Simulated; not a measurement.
BaZrS3 in space group Pnma (No. 62; Ba on 4c, Zr on 4b, S on 4c, S on 8d) under volume change, plane-wave PAW r²SCAN, shape and atoms relaxed at each volume.

| V (Å³/atom) | E − E(relaxed) (meV/atom) | P (GPa) | gap on the k-mesh (eV) |
|---|---|---|---|
| 22.890 | 56.5 | 8.62 | 1.20 |
| 23.645 | 23.8 | 5.34 | 1.27 |
| 24.400 | 5.7 | 2.47 | 1.32 |
| 25.154 | 0.0 | 0.00 | 1.36 |
| 25.909 | 5.1 | -2.11 | 1.36 |
| 26.663 | 19.4 | -3.92 | 1.35 |
| 27.418 | 41.7 | -5.47 | 1.34 |

### Question
What does a third-order Birch–Murnaghan fit give for V₀, B₀ and B′?

### Answer
V₀ = 25.16 Å³/atom, B₀ = 75.7 GPa, B′ = 4.0.

Symmetry was held in the r²SCAN relaxation. The run is not spin-polarised. Scalar-relativistic: spin–orbit coupling is off unless named, which matters more the heavier the elements.

Potentials: the later of the program's two PAW sets.
